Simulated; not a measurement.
**AcN in the WC-type structure**

The computed numbers are results of PBE, scalar-relativistic (no spin polarisation) in a plane-wave PAW code at 600 eV, 10×10×10 k-mesh, Gaussian smearing of 0.05 eV. The datasets are the program's generated set soft_2.

```
Ac N
1.0
     3.70800    0.00000    0.00000
    -1.85400    3.21122    0.00000
     0.00000    0.00000    3.38017
Ac N
1 1
Direct
  0.00000 0.00000 0.00000
  0.66667 0.33333 0.50000
```

The cell came from substitution into a structure type; whether the compound takes it is for experiment to say.

The cell is relaxed to zero pressure at this level.

The cell has space group P-6m2 (read at 0.01 Å). In it the stress is -0.02, -0.02, -0.02, 0.00, 0.00, 0.00 GPa and the largest force component 0.000 eV/Å. Each change below starts from this cell, without further relaxation. Stress is in GPa, positive in compression, in the order xx, yy, zz, yz, xz, xy; energies are counted from the cell above and are free energies with the smearing's entropy, which match forces and stress in a metal.

Q: What happens when atom 1 (Ac) is moved by 0.05 Å along x?

A: The energy changes by 2.0 meV per cell, and the force on it along the shift is -0.083 eV/Å (−F/u = 1.66 eV/Å²). Stress: 0.01, 0.05, 0.08, 0.00, 0.00, -0.21.
```
atom  Fx (eV/Å)      Fy     Fz
 Ac1     -0.083  -0.001  0.000
  N2      0.083   0.001  0.000
```
In a harmonic crystal the energy would rise by −½F·u = ½ × 1.66 × 0.05² eV = 2.1 meV, which matches.

Q: What happens when atom 1 (Ac) is moved by 0.20 Å along z?

A: The energy changes by -15.6 meV per cell, and the force on it along the shift is 0.053 eV/Å (−F/u = -0.27 eV/Å²). Stress: 1.02, 1.02, 0.98, 0.00, 0.00, 0.00. The gap on the mesh goes from zero (metallic) to 0.32 eV.
```
atom  Fx (eV/Å)     Fy      Fz
 Ac1      0.000  0.000   0.053
  N2      0.000  0.000  -0.053
```

Q: What stress follows from an engineering strain of -2 % in xx, atoms carried along?

A: 3.74, 1.70, 0.23, 0.00, 0.00, 0.00 GPa; the energy changes by 9.2 meV per cell.
```tsv
atom	Fx (eV/Å)	Fy	Fz
Ac1	0.000	0.016	0.000
N2	0.000	-0.016	0.000
```
The change of the stress over the strain gives a clamped-atom stiffness of about 188 GPa for this component, a secant value that lies under the elastic constant in tension and over it in compression, by several per cent for each per cent of strain.
In a harmonic crystal the energy would rise by V(½Cε² − σ₀ε), with σ₀ the stress of the unstrained cell, = 9.3 meV, which matches.

Q: What stress follows from an engineering strain of 1 % in xz, atoms carried along?

A: 0.00, -0.01, -0.01, 0.00, 0.15, 0.00 GPa; the energy changes by -0.2 meV per cell.
The stress changes with the wrong sign for a stable crystal (a clamped-atom constant of about -15.0 GPa), so the cell is unstable against this strain on this mesh; in a metal a finer mesh can change the sign.

Q: All atoms and the cell are disturbed at random:
```xyz
2
Lattice="3.7114 -0.0163 -0.0242 -1.8698 3.2222 -0.0068 -0.0221 -0.0199 3.3885" Properties=species:S:1:pos:R:3 pbc="T T T"
Ac    0.0176   -0.0403    0.0075
N     1.8223    1.0935    1.6684
```
Give the energy change, the stress and the forces.

A: 6.0 meV per cell; stress 0.34, -0.45, -0.43, -0.10, -0.23, 0.28 GPa.
```
atom  Fx (eV/Å)      Fy      Fz
 Ac1     -0.054   0.135   0.025
  N2      0.054  -0.135  -0.025
```

Q: All atoms and the cell are disturbed at random:
```
CELL_PARAMETERS angstrom
3.70963 0.00307 -0.02206
-1.85216 3.26897 0.00325
-0.02011 -0.00819 3.40242
ATOMIC_POSITIONS crystal
Ac 0.99969 0.00411 0.99100
N 0.66698 0.32922 0.50900
```
Give the energy change, the stress and the forces.

A: 5.7 meV per cell; stress -1.50, -2.80, -2.01, -0.15, -0.15, 0.02 GPa.
```tsv
atom	Fx (eV/Å)	Fy	Fz
Ac1	0.025	-0.011	-0.103
N2	-0.025	0.011	0.103
```

No spin–orbit coupling, a notable omission for heavy elements. A displaced or strained copy of the relaxed cell lay 7.8 meV/atom lower, so the structure isn't a true minimum at this level.

Run times: 7 timed runs behind this (PBE single point; inputs of 2 atoms) took 6.3 to 31 s of wall time each (median 18 s), on 2 threads (processor not recorded). The program was a development build.
